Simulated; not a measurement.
W (fcc, Cu type)

Space group Fm-3m (No. 225); a = b = c = 3.9979 Å, α = β = γ = 90.00°

```csv
atom,site,symmetry,x,y,z
W,4a,m-3m,0.0000,0.0000,0.0000
```
(The calculation used a cell of 1 atom; values per cell refer to that cell.)

The cubic crystal is stretched along [001] and shrunk across it; the ratio is the stretch along the axis over the stretch across it, 1 for the crystal above. The volume and the fractional atomic positions are held.

Level of theory: PBEsol (plane waves to 420 eV, PAW, scalar-relativistic). E is the zero-smearing estimate. Meshes differ from point to point; differences under 0.01 eV/atom mean nothing. k meshes: 20×20×20, 21×21×21, 22×22×22, 23×23×23. Spin-orbit coupling is left out, though W is heavy. The PAW data are the program's earlier set. This is one of several known forms of W; the measured ambient cells at hand have space group No. 229. W is run without spin polarisation. W was relaxed with its symmetry unable to fall. The zero of ΔE is the cubic cell at ratio 1.

The scan covers ratio from 0.660 to 1.140 in 17 points.

**Question.** Is the cubic starting structure (ratio 1) a minimum or a maximum along this path?

**Answer.** An energy maximum.

**Question.** Which structure does the crystal take at the ratio 1/√2?

**Answer.** Bcc (W type), Im-3m (No. 229).

**Question.** Is the higher-symmetry structure at ratio 1/√2 a minimum or a maximum along the path?

**Answer.** A minimum. Symmetry makes the energy stationary there.

**Question.** How far does the structure at ratio 1/√2 lie above (+) or below (−) the one at ratio 1?

**Answer.** -0.49 eV/atom.

(A scan under strain: stresses follow from slopes of the energy per volume, elastic moduli from its curvatures.)
